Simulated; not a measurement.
CaI₂:
```xyz
3
Lattice="4.4898 0.0000 0.0000 -2.2449 3.8883 0.0000 0.0000 0.0000 7.0571" Properties=species:S:1:pos:R:3 pbc="T T T"
Ca     0.0000     0.0000     0.0000
I      0.0000     2.5922     1.7658
I      2.2449     1.2961     5.2913
```

Relaxed with r²SCAN+D4.

Question: Give charges and volumes of the independent atoms from Bader basins, r²SCAN+D4 in a plane-wave PAW code.

Answer: 

| atom | Bader charge (e) | Bader volume (Å³) |
|---|---|---|
| Ca1 | +1.52 | 14.6 |
| I2 | -0.76 | 53.6 |

Space group P-3m1 (CdI2 type). The workflow started from a Materials Project entry (that database holds measured and hypothetical structures alike); the Crystallography Open Database files this formula in space group No. 164, but the cells were not matched. Its standing as an ambient phase is unchecked. The r²SCAN+D4 relaxation kept the symmetry of its start; phonons on a q-mesh show no instability. Spin–orbit coupling is left out wherever it is not named.

Potentials: the later of the program's two PAW sets.
